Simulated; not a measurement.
TaN4Si2:
```xyz
7
Lattice="2.9671 0.0000 0.0000 -1.4835 2.5695 0.0000 0.0000 0.0000 40.0000" Properties=species:S:1:pos:R:3 pbc="T T F"
N      0.0000     1.7130    16.5006
Si     1.4835     0.8565    16.9906
N      1.4835     0.8565    18.7412
Ta     0.0000     0.0000    20.0000
N      1.4835     0.8565    21.2588
Si     1.4835     0.8565    23.0094
N      0.0000     1.7130    23.4994
```
The layer is periodic in x and y and isolated along z.

In-plane strain on the PBE-relaxed layer, atoms relaxed; the unnamed program at the PBE level (PAW). Strained cells keep their symmetry and size, so buckling under compression is not allowed; words on stability below refer to the unstrained layer.

| strain x / y (%) | ΔE (meV/atom) | tension xx (N/m) | tension yy (N/m) | thickness (Å) | work function (eV) |
|---|---|---|---|---|---|
| -2 / -2 | 18.7 | -14.32 | -14.32 | 7.07 | 5.64 |
| -1 / 0 | (withheld) | (withheld) | (withheld) | (withheld) | (withheld) |
| 0 / 0 | 0.0 | 0.00 | 0.00 | 7.00 | 5.55 |
| 1 / 0 | 1.7 | 4.93 | 1.49 | 6.98 | 5.53 |
| 2 / 2 | (withheld) | (withheld) | (withheld) | (withheld) | (withheld) |

Question: Some entries are withheld; supply them.

Answer: 
- 2 / 2, ΔE (meV/atom): 17.1
- 2 / 2, tension xx (N/m): 12.10
- 2 / 2, tension yy (N/m): 12.10
- 2 / 2, thickness (Å): 6.93
- 2 / 2, work function (eV): 5.50
- -1 / 0, ΔE (meV/atom): 1.8
- -1 / 0, tension xx (N/m): -5.20
- -1 / 0, tension yy (N/m): -1.55
- -1 / 0, thickness (Å): 7.02
- -1 / 0, work function (eV): 5.57

Space group P-6m2 (MA2Z4 (prismatic core, outer Z over the empty site)-type). The layer was typed in or built on a layer type; whether it exists free-standing was not checked. Symmetry was held in the PBE relaxation; its stability against distortions is not shown here. The workflow began spin-polarised and lost its moments. The cell computed holds one magnetic atom, so no antiferromagnetic order was within reach. Spin–orbit coupling is left out wherever it is not named.

Potentials: the later of the program's two PAW sets.
